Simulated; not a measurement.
Relaxed Si (space group Ia-3):

```
CELL_PARAMETERS angstrom
     -6.65864     6.65864     6.65864
      0.00000     0.00000     6.65864
      0.00000     6.65864     0.00000
ATOMIC_POSITIONS crystal
  Si 0.89852 0.20295 0.20295
  Si 0.39852 0.20295 0.20295
  Si 0.10148 0.00000 0.29705
  Si 0.60148 0.00000 0.29705
  Si 0.89852 0.50000 0.00000
  Si 0.39852 0.50000 0.00000
  Si 0.60148 0.29705 0.50000
  Si 0.10148 0.29705 0.50000
  Si 0.60148 0.79705 0.79705
  Si 0.10148 0.79705 0.79705
  Si 0.89852 0.00000 0.70295
  Si 0.39852 0.00000 0.70295
  Si 0.10148 0.50000 0.00000
  Si 0.60148 0.50000 0.00000
  Si 0.39852 0.70295 0.50000
  Si 0.89852 0.70295 0.50000
```

The atoms are displaced by Q × the pattern below (from a DFPT mode at H = (0.5, 0.5, 0.5), largest move 1; Q in Å), at fixed cell. It is one choice among 3 degenerate patterns. (q is in reciprocal vectors of the primitive cell; the cell shown is doubled to hold the pattern.)

| atom | x | y | z |
|---|---|---|---|
| Si1 | 0.292 | 0.309 | -0.905 |
| Si2 | -0.292 | -0.309 | 0.905 |
| Si3 | 0.292 | 0.309 | 0.905 |
| Si4 | -0.292 | -0.309 | -0.905 |
| Si5 | 0.292 | -0.309 | 0.905 |
| Si6 | -0.292 | 0.309 | -0.905 |
| Si7 | -0.292 | 0.309 | 0.905 |
| Si8 | 0.292 | -0.309 | -0.905 |
| Si9 | 0.292 | 0.309 | -0.905 |
| Si10 | -0.292 | -0.309 | 0.905 |
| Si11 | -0.292 | -0.309 | -0.905 |
| Si12 | 0.292 | 0.309 | 0.905 |
| Si13 | -0.292 | 0.309 | -0.905 |
| Si14 | 0.292 | -0.309 | 0.905 |
| Si15 | 0.292 | -0.309 | -0.905 |
| Si16 | -0.292 | 0.309 | 0.905 |

All values below come from PBE (plane waves to 420 eV, PAW, scalar-relativistic). k mesh 10×10×10 (Γ-centred), Fermi-Dirac smearing 0.05 eV. The energy includes the smearing's −TS. With partly filled bands, energies and forces of such displacements shift with the k mesh and the smearing. Si was relaxed with its symmetry unable to fall. This is one of several known forms of Si; the measured ambient cells at hand have space group No. 227. The zero of ΔE is the undisplaced structure.

The scan covers Q from -0.180 to 0.180 Å in 13 points.

Q: Which space group does the distorted structure have?

A: Pcca (No. 54), lowered from Ia-3.

Q: What is the energy change at Q = 0.180 Å?

A: 5780 meV/cell.

Q: What harmonic wavenumber does the curvature at Q = 0 give?

A: 460 cm⁻¹.

(For displaced atoms, the force is minus the slope of the energy, and its curvature is a force constant, which sets phonon frequencies.)
